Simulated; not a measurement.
Question: Y₂C in space group R-3m (No. 166; Y on 6c, C on 3a) is relaxed with the unnamed program at the LDA level (PAW). What lattice parameters of the conventional cell result?

Answer: a = 3.522 Å, c = 18.132 Å.

Question: Give the free coordinates with the occupied sites.

Answer: In one choice of origin and axes:

```json
[
 {"atom": "Y", "site": "6c", "symmetry": "3m", "x": "0.0000", "y": "0.0000", "z": "0.2600"},
 {"atom": "C", "site": "3a", "symmetry": "-3m", "x": "0.0000", "y": "0.0000", "z": "0.0000"}
]
```

Question: Is it a metal or does it have a gap at this level?

Answer: No gap at this level.

The first step of the workflow began from a Materials Project structure, measured or hypothetical; the Crystallography Open Database files this formula in space group No. 166, but the cells were not matched. Whether it is the stable phase at ambient conditions was not checked. The LDA relaxation kept the symmetry of its start; whether a distortion lowers the energy is not shown. No spin polarisation was allowed. Scalar-relativistic: spin–orbit coupling is off unless named, which matters more the heavier the elements.

Potentials: the later of the program's two PAW sets.
